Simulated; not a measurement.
Crystals of one space group, with the same sites and like axis ratios (P6_3/mmc), relaxed and computed with an electronic-structure code at the PBE level (PAW).

```json
[
 {"crystal": "V2SiN", "a (Å)": "2.930", "V (Å³/atom)": "11.21", "spin order and moments (μB)": "moments vanished", "ΔH_f (eV/atom)": "-0.77"},
 {"crystal": "Zr2SiN", "a (Å)": "?", "V (Å³/atom)": "?", "spin order and moments (μB)": "not spin-polarised", "ΔH_f (eV/atom)": "?"},
 {"crystal": "SiMo2N", "a (Å)": "2.989", "V (Å³/atom)": "12.52", "spin order and moments (μB)": "moments vanished", "ΔH_f (eV/atom)": "-0.13"},
 {"crystal": "Hf2SiN", "a (Å)": "3.220", "V (Å³/atom)": "14.96", "spin order and moments (μB)": "not spin-polarised", "ΔH_f (eV/atom)": "-1.07"}
]
```

Fill in the missing entries.


- Zr2SiN, a (Å): 3.262
- Zr2SiN, V (Å³/atom): 15.52
- Zr2SiN, ΔH_f (eV/atom): -1.15

Typed or built starts, not in the databases checked: V2SiN, P6_3/mmc (V on 4f, Si on 2d, N on 2a); Zr2SiN, P6_3/mmc (Zr on 4f, Si on 2d, N on 2a); SiMo2N, P6_3/mmc (Si on 2d, Mo on 4f, N on 2a); Hf2SiN, P6_3/mmc (Si on 2d, Hf on 4f, N on 2a). Began spin-polarised and lost the moments: V2SiN, P6_3/mmc (V on 4f, Si on 2d, N on 2a); SiMo2N, P6_3/mmc (Si on 2d, Mo on 4f, N on 2a). All cells were relaxed under the symmetry of their starts (and spin orders); stability against distortions was not tested throughout. Rows with no word on spin ran without spin polarisation. Spin–orbit coupling is left out wherever it is not named.

Potentials: the earlier of the program's two PAW sets.

Formation energies count from the lowest solids of the elements computed at the same level, not from gases.
